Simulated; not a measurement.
The computed numbers are results of LDA, scalar-relativistic (no spin polarisation) in a plane-wave PAW code at 600 eV, Γ-centred 10×10×10 mesh, 0.05 eV Gaussian smearing. The datasets are the program's generated set soft_2.

The calculation on XAl2, where X is one element, gave:

- Space group: Immm (No. 71)
- Conventional cell: a = 3.515 Å, b = 5.341 Å, c = 9.359 Å, α = 90.00°, β = 90.00°, γ = 90.00°
- Volume: 29.29 Å³/atom
- Band gap: zero (metallic)
- Density of states at the Fermi level: 0.74 states/(eV·atom)
- Formation energy from the elements (0 K, uncorrected): 0.35 eV/atom (unstable against the elements)

Sites: X on 2a, Al on 4i.

Which element is X?
A. Fr
B. Ac
C. Ra
D. Th

C. X is Ra, so the compound is RaAl2.

The cell came from substitution into a structure type; no database entry of this phase was matched, which doesn't show that none exists.

Scalar-relativistic only: spin–orbit splittings of the heavy atoms' levels are missing.

The LDA single point behind this (3 atoms in its input) took 26 s (wall time) on 4 threads (processor not recorded). The program was a development build.
